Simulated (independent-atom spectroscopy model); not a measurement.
# X-ray reflectivity of Ru / AlN / SrTiO₃ / SiO₂

Model calculation of the specular X-ray reflectivity by Parratt recursion with Névot-Croce roughness and Henke factors; no beam divergence or background; θ is the grazing angle of incidence, not 2θ. Photon energy 8047.8 eV; layers from the top.

```tsv
layer	density (g/cm³)	thickness (nm)	roughness of its top (nm)
Ru	11.58	17.2	0.24
AlN	3.12	3.18	0.82
SrTiO₃	5.05	3.44	0.14
SiO₂	2.2	substrate	0.37
```

(θ (°), log₁₀ R): (0.090, -0.01), (0.130, -0.02), (0.170, -0.03), (0.210, -0.03), (0.250, -0.04), (0.290, -0.05), (0.330, -0.07), (0.370, -0.09), (0.410, -0.13), (0.450, -0.22), (0.490, -0.52), (0.530, -1.33), (0.570, -1.08), (0.610, -1.01), (0.650, -1.40), (0.690, -2.56), (0.730, -1.79), (0.770, -1.53), (0.810, -1.70), (0.850, -2.29), (0.890, -2.80), (0.930, -2.30), (0.970, -2.19), (1.010, -2.34), (1.050, -2.58), (1.090, -2.77), (1.130, -2.89), (1.170, -2.90), (1.210, -2.80), (1.250, -2.76), (1.290, -2.89), (1.330, -3.20), (1.370, -3.36), (1.410, -3.17), (1.450, -3.11), (1.490, -3.23), (1.530, -3.42), (1.570, -3.43), (1.610, -3.40), (1.650, -3.52)

The reflectivity stays below one half from 0.49° on. Away from its ends the grid shows 6 minima deeper than 0.02 in log₁₀ R, and log₁₀ R is -3.5 at 1.65°.
